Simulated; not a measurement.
Geometry optimisation: input, command and trajectory.

```yaml
crystal:
  lattice:
    - [4.5693127014, 0.0, 0.0]
    - [0.0, 4.5693127014, 0.0]
    - [0.0, 0.0, 4.5693127014]
  atoms:
    - { symbol: Fe, position: [0.0, 0.5, 0.25], spin: 2.13 }
    - { symbol: Fe, position: [0.0, 0.5, 0.75], spin: 2.13 }
    - { symbol: Fe, position: [0.25, 0.0, 0.5], spin: 2.13 }
    - { symbol: Fe, position: [0.75, 0.0, 0.5], spin: 2.13 }
    - { symbol: Fe, position: [0.5, 0.75, 0.0], spin: 2.13 }
    - { symbol: Fe, position: [0.5, 0.25, 0.0], spin: 2.13 }
    - { symbol: Mo, position: [0.0, 0.0, 0.0], spin: -0.43 }
    - { symbol: Mo, position: [0.5, 0.5, 0.5], spin: -0.43 }
basis:
  ecutwfc: 420
kpoints:
  mp_grid: { grid: [4, 4, 4] }
hamiltonian:
  xc: pbe
scf:
  occupations: { method: gaussian, width: 0.1 }
  lower_state_search: "off"
output:
  forces: true
  stress: true
  eigenvalues: true
  populations: true
magnetization:
  spin_polarized: true
relax:
  adjacent_minimum: "off"
  f_tol: 0.04
  max_steps: 70
  cell: { stress_tol: 0.4 }
```

```bash
dft run input.yaml --threads 1 --pin off --max-ram 2560MiB --backend cpu --events-out ev --progress --plain --runs-dir out
```

Level of theory: DFT PBE, scalar-relativistic, plane waves, PAW.

Of 4 frames 4 are shown, positions in Å and forces in eV/Å; the SCF threshold varies from step to step. Steps run on the plane waves of an earlier cell, with a Pulay correction in the pressure. The basis is chosen afresh for the last frame, the zero of the energies, and at times for earlier ones too; energy and pressure step there, also at an unchanged geometry.

```xyz
8
Lattice="4.5693 0.0000 0.0000 0.0000 4.5693 0.0000 0.0000 0.0000 4.5693" Properties=species:S:1:pos:R:3:forces:R:3 pbc="T T T" step=1 free_energy_over_end_meV_per_atom=26.06 pressure_GPa=12.76
Fe    0.0000    2.2847    1.1423    0.0000    0.0000    0.0000
Fe    0.0000    2.2847    3.4270    0.0000    0.0000    0.0000
Fe    1.1423    0.0000    2.2847    0.0000    0.0000    0.0000
Fe    3.4270    0.0000    2.2847    0.0000    0.0000    0.0000
Fe    2.2847    3.4270    0.0000    0.0000    0.0000    0.0000
Fe    2.2847    1.1423    0.0000    0.0000    0.0000    0.0000
Mo    0.0000    0.0000    0.0000    0.0000    0.0000    0.0000
Mo    2.2847    2.2847    2.2847    0.0000    0.0000    0.0000
8
Lattice="4.6409 0.0000 0.0000 0.0000 4.6409 0.0000 0.0000 0.0000 4.6409" Properties=species:S:1:pos:R:3:forces:R:3 pbc="T T T" step=2 free_energy_over_end_meV_per_atom=1.14 pressure_GPa=2.02
Fe    0.0000    2.3205    1.1602    0.0000    0.0000    0.0000
Fe    0.0000    2.3205    3.4807    0.0000    0.0000    0.0000
Fe    1.1602    0.0000    2.3205    0.0000    0.0000    0.0000
Fe    3.4807    0.0000    2.3205    0.0000    0.0000    0.0000
Fe    2.3205    3.4807    0.0000    0.0000    0.0000    0.0000
Fe    2.3205    1.1602    0.0000    0.0000    0.0000    0.0000
Mo    0.0000    0.0000    0.0000    0.0000    0.0000    0.0000
Mo    2.3205    2.3205    2.3205    0.0000    0.0000    0.0000
8
Lattice="4.6548 0.0000 0.0000 0.0000 4.6548 0.0000 0.0000 0.0000 4.6548" Properties=species:S:1:pos:R:3:forces:R:3 pbc="T T T" step=3 free_energy_over_end_meV_per_atom=0.42 pressure_GPa=0.21
Fe    0.0000    2.3274    1.1637    0.0000    0.0000    0.0000
Fe    0.0000    2.3274    3.4911    0.0000    0.0000    0.0000
Fe    1.1637    0.0000    2.3274    0.0000    0.0000    0.0000
Fe    3.4911    0.0000    2.3274    0.0000    0.0000    0.0000
Fe    2.3274    3.4911    0.0000    0.0000    0.0000    0.0000
Fe    2.3274    1.1637    0.0000    0.0000    0.0000    0.0000
Mo    0.0000    0.0000    0.0000    0.0000    0.0000    0.0000
Mo    2.3274    2.3274    2.3274    0.0000    0.0000    0.0000
8
Lattice="4.6548 0.0000 0.0000 0.0000 4.6548 0.0000 0.0000 0.0000 4.6548" Properties=species:S:1:pos:R:3:forces:R:3 pbc="T T T" step=4 free_energy_over_end_meV_per_atom=0.00 pressure_GPa=0.25
Fe    0.0000    2.3274    1.1637    0.0000    0.0000    0.0000
Fe    0.0000    2.3274    3.4911    0.0000    0.0000    0.0000
Fe    1.1637    0.0000    2.3274    0.0000    0.0000    0.0000
Fe    3.4911    0.0000    2.3274    0.0000    0.0000    0.0000
Fe    2.3274    3.4911    0.0000    0.0000    0.0000    0.0000
Fe    2.3274    1.1637    0.0000    0.0000    0.0000    0.0000
Mo    0.0000    0.0000    0.0000    0.0000    0.0000    0.0000
Mo    2.3274    2.3274    2.3274    0.0000    0.0000    0.0000
```

The start puts this composition into another compound's structure type, which needn't suit it. At the end the space group is Pm-3n (tolerance 0.05 Å).

Time: 52 s on 1 thread of Intel(R) Xeon(R) Platinum 8488C (Sapphire Rapids) (shared host), peak memory 0.52 GiB.

The k mesh is coarse. 